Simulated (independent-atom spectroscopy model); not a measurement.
Sr₂NiIrO₆: microprobe k-ratios

Material: Sr₂NiIrO₆, density 6.866 g/cm³ (from a DFT-relaxed cell). Simulated microprobe data: single-scattering Monte Carlo (8000 tracks, Dirac elastic cross sections, Joy-Luo stopping), k-ratios against notional pure-element standards, absorption on the way out, no fluorescence or Coster-Kronig feeding. H to Be give no line. Absorption of lines under 1 keV comes from tables that are poor there, so their k-ratios are uncertain by tens of per cent; lines near an edge of the matrix are ill-defined too.

Input settings:

```yaml
task: "epma"
elements: ["Sr", "Ni", "Ir", "O"]
counts: [2, 1, 1, 6]
density: 6.866   # g/cm^3
beam_energy: 15.0   # keV
take_off_angle: 40   # deg
```

Beam 15 keV at normal incidence, take-off angle 40°.

```
 line  mass share (%)  k-ratio  k / mass fraction  escaping fraction  mean depth (nm)
Sr Lα            33.6    0.294               0.88               0.73              250
Ni Kα            11.2    0.121               1.08               0.97              170
Ir Mα            36.8    0.270               0.73               0.67              250
 O Kα            18.4   0.0703               0.38               0.20              280
```

Run: 0.63 s of CPU time on 1 thread of Intel(R) Xeon(R) Processor @ 2.60GHz (shared host), peak memory 0.87 GiB. The time includes the standards where they had not yet been cached.
